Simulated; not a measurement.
Is this InO stable against decomposition?

Theory: DFT PBE, scalar-relativistic, plane waves, PAW. All cells share a 420 eV cutoff and Γ-centred k meshes spaced at most about 0.3 Å⁻¹ (about 0.25 or finer for metals, 2π included). No spin polarisation.

The zero of energy is the elements' standard structures at the same level (O₂ as a molecule); no fitted shifts are applied.

All energies are static (0 K, no zero-point motion). In InO p3m1 an odd number of electrons in the primitive cell allows no gap without spin; a larger cell or a magnetic state could open one.

The competitors are the elements and 1 reference phase of this chemical system (from databases or known types: In2O3), relaxed at the same level; other known phases may be missing.

The candidate was reached from: SnN type. Only a and b repeat, and vacuum parts the sheet from its images along c.

```xyz
2
Lattice="3.5514 0.0000 0.0000 -1.7757 3.0756 0.0000 0.0000 0.0000 25.9136" Properties=species:S:1:pos:R:3 pbc="T T F"
In    0.0000    0.0000    8.2973
O     1.7757    1.0252    7.7027
```

**Question.** Is it stable, and against what?

**Answer.** Not stable. Its formation energy is -0.777 eV/atom. The lowest competing mixture at this composition is this:

```csv
phase,space group,source,share of atoms,ΔE_f (eV/atom)
In,-,element,0.1667,-0.0017
In2O3,Ia-3 (No. 206),Materials Project,0.8333,-1.556
```

The lowest database cell of In (-0.0017) lies slightly below the reference, hence the non-zero entry.

The mixture lies at -1.297 eV/atom, and the candidate lies 0.52 eV/atom above it. The rivals are bulk phases, so the margin includes the cost of making a free sheet.
